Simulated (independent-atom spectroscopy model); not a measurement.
Calculated: angle-resolved photoelectron peak ratio of a uniform film on a substrate, with effective attenuation lengths from TPP-2M inelastic mean free paths (nominal band gaps) corrected for elastic scattering by the single-scattering albedo, Dirac-Hartree-Slater cross sections, magic-angle geometry in the dipole approximation. Angles are from the surface normal. Film Al (2.4 g/cm³) on Si (2.33 g/cm³), photon energy 5414.7 eV, peaks Al 1s (film) and Si 1s (substrate).

Attenuation lengths: 7.02 nm for the film peak in the film, 6.58 nm for the substrate peak in the film and 6.42 nm in the substrate.

Q: The model is R = R∞·[1 − exp(−d/(L_f cos θ))]/exp(−d/(L_s cos θ)), with L_f and L_s the lengths of the film and substrate peaks in the film, and R∞ = 0.8911 the ratio of the two bulk signals. How thick is the film?

```csv
emission angle (°),film/substrate ratio
0,4.52
10,4.68
20,5.20
30,6.30
40,8.60
45,10.7
50,14.1
55,20.3
```

A: d = 12 nm. At normal emission 1 − exp(−d/L_f) = 0.819 and exp(−d/L_s) = 0.161, which gives R ≈ 4.52.
